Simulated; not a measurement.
Each is relaxed and computed with an electronic-structure code at the r²SCAN level (PAW). Which is the only metal?
(A) Rb2NiO2, I4/mmm (Rb on 4e, Ni on 2a, O on 4e)
(B) RbNdO2, R-3m (Rb on 3a, Nd on 3b, O on 6c)
(C) GaAs, P6_3mc (Ga on 2b, As on 2b, Ga on 2a, As on 2a)
(D) RbCo2As2, I4/mmm (Rb on 2a, Co on 4d, As on 4e)

D, RbCo2As2, I4/mmm (Rb on 2a, Co on 4d, As on 4e). RbCo2As2: metal; Rb2NiO2: gap 1.80 eV (indirect); RbNdO2: gap 2.01 eV; GaAs: gap 0.97 eV (direct). Caveat: open 4f shells can settle in a state that is not the lowest. Spin orders computed, not proven ground states: Rb2NiO2, I4/mmm (Rb on 4e, Ni on 2a, O on 4e) ferromagnetic; RbNdO2, R-3m (Rb on 3a, Nd on 3b, O on 6c) ferromagnetic. Not the usual ambient phase: GaAs, P6_3mc (Ga on 2b, As on 2b, Ga on 2a, As on 2a). Standing as an ambient phase not checked: RbCo2As2, I4/mmm (Rb on 2a, Co on 4d, As on 4e); Rb2NiO2, I4/mmm (Rb on 4e, Ni on 2a, O on 4e); RbNdO2, R-3m (Rb on 3a, Nd on 3b, O on 6c). All cells were relaxed under the symmetry of their starts (and spin orders); stability against distortions was not tested throughout. Rows with no word on spin ran without spin polarisation. No Hubbard U is applied. Scalar-relativistic: spin–orbit coupling is off unless named, which matters more the heavier the elements.

Potentials: the later of the program's two PAW sets.
